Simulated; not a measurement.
**InS$_{3}$ in the program, settings compared**

Run with:

```bash
dft run input.yaml --threads 1 --pin off --max-ram 2560MiB --backend cpu --events-out ev --progress --plain --runs-dir out
```

Input:

```yaml
crystal:
  lattice:
    - [1.63741, -5.12296, 0.0]
    - [0.0, 2.823153, -4.57773]
    - [7.195399, 5.12296, 0.0]
  atoms:
    - { symbol: S, position: [0.8333, 0.75, 0.75] }
    - { symbol: S, position: [0.25, 0.3333, 0.75] }
    - { symbol: S, position: [0.6667, 0.1667, 0.75] }
    - { symbol: S, position: [0.1667, 0.25, 0.25] }
    - { symbol: S, position: [0.75, 0.6667, 0.25] }
    - { symbol: S, position: [0.3333, 0.8333, 0.25] }
    - { symbol: In, position: [0.0, 0.0, 0.0] }
    - { symbol: In, position: [0.5, 0.5, 0.5] }
  symmetry: { tolerance: 0.0003 }
kpoints:
  mp_grid: { grid: [4, 4, 4], shift: [0, 0, 0] }
magnetization:
  spin_polarized: false
scf:
  occupations: { method: gaussian, width: 0.0128 }
hamiltonian:
  pseudopotentials: { kind: paw }
  xc: r2scan
basis:
  ecutwfc: 500
output:
  forces: true
  stress: true
  eigenvalues: true
```

Origin of the cell: a known structure type with other elements, at an estimated volume, so it need not be a known compound.

Output of this run (shortened):

```
SCF iter   1: F=—  HF=-16655.844179 eV  Δρ=7.49e-3  dr2=1.45e-1  dr2_τ=2.32e-2
SCF iter   2: F=—  HF=-16655.859564 eV  Δρ=3.46e-3  dr2=1.98e-2  dr2_τ=1.59e-3  defer=39
SCF iter   3: F=—  HF=-16655.854579 eV  Δρ=6.40e-4  dr2=5.67e-4  dr2_τ=4.38e-5  defer=26
SCF iter   4: F=—  HF=-16655.854589 eV  Δρ=1.54e-4  dr2=3.27e-5  dr2_τ=1.10e-6  defer=26
SCF iter   5: F=—  HF=-16655.854740 eV  Δρ=2.14e-5  dr2=6.31e-7  dr2_τ=2.59e-8  defer=26
SCF iter   6: F=—  HF=-16655.854741 eV  Δρ=6.63e-6  dr2=1.03e-7  dr2_τ=1.99e-9
SCF iter   7: F=-16655.854741 eV  HF=-16655.854741 eV  Δρ=1.57e-6  dr2=3.35e-9  dr2_τ=1.44e-10
SCF 1 converged in 7 iterations: F = -16655.854741 eV  dr2 = 3.35e-9
SCF converged after 7 iterations
Free energy (F): -16655.854741 eV
Harris-Foulkes:  -16655.854741 eV  (|F-HF|=4.11e-9)
Internal energy: -16655.854134 eV  (E = F + TS)
E sigma→0 (E₀):  -16655.854437 eV
Entropy (-TS):   -0.000607 eV (-0.076 meV/atom)
Fermi energy:    5.424162 eV
--- Per-component energies (eV) ---
  E_band       = -257.181027
  E_kinetic    = 1108.421849
  E_local      = -3992.218276  (includes V_loc(G=0)·N_el)
  E_nonlocal   = 911.553453
  E_hartree    = 1549.846465
  E_xc         = -941.430425
  E_vxc        = -767.024469  (∫ρ·V_xc dr)
  E_paw        = -12027.843186  (= ΣΔE_a)
  E_vpaw       = -659.546978  (= ΣTr[D̂ρ^β])
  E_aug_tail   = 0.000021  (compensation charges beyond the density's cutoff)
  E_vtau       = 41.942469  (kinetic-family band-sum trace: ∫τ·v_τ [+ j·A + Jᵃ·Aᵃ] dr)
  E_ewald      = -3265.456526
  E_core_change = 1.272491  (= ΣΔE_core)
  E_smearing   = -0.000607  (= −TS)
  Σ components = -16655.854741   (vs F -16655.854741, Δ=0.00e0)
--- Forces (eV/Å), atoms counted from 1 ---
  atom   1  S     -0.028804     0.090120    -0.000000
[… 2 lines left out …]
  atom   4  S      0.028804    -0.090120     0.000000
  atom   5  S     -0.000000     0.049663    -0.080529
  atom   6  S     -0.028804     0.040457     0.080529
  atom   7  In     0.000000     0.000000    -0.000000
  atom   8  In    -0.000000     0.000000    -0.000000
  max |Σ_I F_I| component: 1.39e-17 eV/Å
--- Stress (GPa, compression-positive) ---
        0.138865       0.561836       0.346492
        0.561836      -1.439375       0.110746
        0.346492       0.110746      -1.550651
  P = ⅓ Tr σ = -0.9504 GPa (-9.504 kbar)
```

The same input was run again with these changes:

1. `hamiltonian.pseudopotentials` { kind: paw } → { kind: nc }; `scf.n_extra_bands` default → 16
2. `basis.ecutrho_ratio` default → 6
3. `scf.lower_state_search` default → "off"; `scf.eigensolver.kind` default → davidson; `basis.precision` default → f64
4. `crystal.atoms[0].symbol` S → Sx; `scf.max_iter` default → 75

| run | end | SCF iterations | P (GPa) | max force component (eV/Å) | moment (μB) | ΔE(σ→0) (meV/atom) |
| --- | --- | --- | --- | --- | --- | --- |
| base | converged | 7 | -0.95 | 0.090 | – | 0 |
| 1 | converged | 7 | -1.70 | 0.123 | – | – |
| 2 | converged | 7 | -0.95 | 0.090 | – | -0.02 |
| 3 | converged | 7 | -0.95 | 0.090 | – | 0.00 |
| 4 | input refused | 0 | – | – | – | – |

Energies are compared only where functional, datasets, charge and starting cell are the same.

Caveats of the base run: the k mesh is coarse if the cell is a metal.

Run 1: the cutoff lies below the datasets' advice.

The base run took 9.2 s of wall time on 1 CPU thread(s) of a shared host, from the program's own first density.
